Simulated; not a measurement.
Relaxed-ion elastic tensor of Nb₂O₅ in space group C2/m (No. 12; Nb on 4i, O on 4i, O on 2a, O on 4i) in GPa (Voigt order), the unnamed program at the PBEsol level (PAW); density 4.54 g/cm³, 13.90 Å³ per atom.

```
 288   161  92.0   0.0  -0.9   0.0
 161   312  66.4   0.0  -5.2   0.0
92.0  66.4   250   0.0   3.6   0.0
 0.0   0.0   0.0  51.4   0.0   1.6
-0.9  -5.2   3.6   0.0  51.2   0.0
 0.0   0.0   0.0   1.6   0.0  23.3
```

### Question
Is the crystal mechanically stable?

### Answer
Yes: the smallest eigenvalue of C is 23.2 GPa.

### Question
Work out the Voigt, Reuss and Hill averages.

### Answer
K_V = 165, K_R = 159, K_H = 162; G_V = 60.6, G_R = 47.0, G_H = 53.8 GPa.

### Question
Give Young's modulus, Poisson's ratio, Pugh's ratio and the universal anisotropy index.

### Answer
E = 9KG/(3K + G) = 145 GPa; ν = 0.35; K/G = 3.02 (ductile by the Pugh limit of 1.75); A_U = 5G_V/G_R + K_V/K_R − 6 = 1.49.

### Question
Estimate the sound speeds and the Debye temperature.

### Answer
v_l = √((K + 4G/3)/ρ) = 7180 m/s, v_t = √(G/ρ) = 3440 m/s, mean 3870 m/s; Θ = (h/k)(3n/4πV)^(1/3) v_m = 479 K.

### Question
How much does each axis shrink under pressure?

### Answer
Linear compressibilities β_i = Σ_j S_ij (j = 1 to 3): x 1.5, y 1.8, z 3.0 per TPa.

The first step of the workflow began from a Materials Project structure, measured or hypothetical; the Crystallography Open Database copy checked does not list it. COD files the formula under space group No. 3, 15, 139, so this cell is another polymorph or a model. Its standing as an ambient phase is unchecked. The PBEsol relaxation kept the symmetry of its start; of distortions, only those at the zone centre were tested. No spin polarisation was allowed.

Potentials: the later of the program's two PAW sets.
